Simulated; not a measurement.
Here is the system:

Ag$_{2}$O:
```xyz
6
Lattice="4.7566 0.0000 0.0000 0.0000 4.7566 0.0000 0.0000 0.0000 4.7566" Properties=species:S:1:pos:R:3 pbc="T T T"
Ag     1.1892     1.1892     3.5675
Ag     1.1892     3.5675     1.1892
Ag     3.5675     3.5675     3.5675
Ag     3.5675     1.1892     1.1892
O      0.0000     0.0000     0.0000
O      2.3783     2.3783     2.3783
```

This is the r²SCAN-relaxed structure.

Question: All from plane-wave PAW r²SCAN, unless another level is named. Give the band gap.

Answer: 0.24 eV (direct).

Question: And the formation energy from the elements (no fitted shifts)?

Answer: -0.14 eV/atom.

Question: And the valence-band maximum?

Answer: at Γ.

Space group Pn-3m. The r²SCAN relaxation kept the symmetry of its start. No spin polarisation was allowed. The references are the lowest solids computed at this level, not always the standard phases (solids in place of the gases). Spin–orbit coupling is left out wherever it is not named.

Potentials: the later of the program's two PAW sets.
